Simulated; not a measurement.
Given:

SrO:
```
CELL_PARAMETERS angstrom
      0.00000     2.53217     2.53217
      2.53217     0.00000     2.53217
      2.53217     2.53217     0.00000
ATOMIC_POSITIONS crystal
  Sr 0.00000 0.00000 0.00000
  O  0.50000 0.50000 0.50000
```

This is the LDA-relaxed structure.

Q: All from DFT-LDA with PAW potentials, unless another level is named. Estimate the static dielectric constant ε0 (ions relaxed, cell fixed).

A: 18.6.

Q: What about the electronic dielectric constant ε∞ (DFPT)?

A: 3.87.

Q: Predict the Born charges (a third of the trace).

A: Sr +2.47, O -2.47 e.

Space group Fm-3m (rock salt). Symmetry was held in the LDA relaxation; phonons on a q-mesh show no instability. Spin–orbit coupling is left out wherever it is not named.

Potentials: the later of the program's two PAW sets.
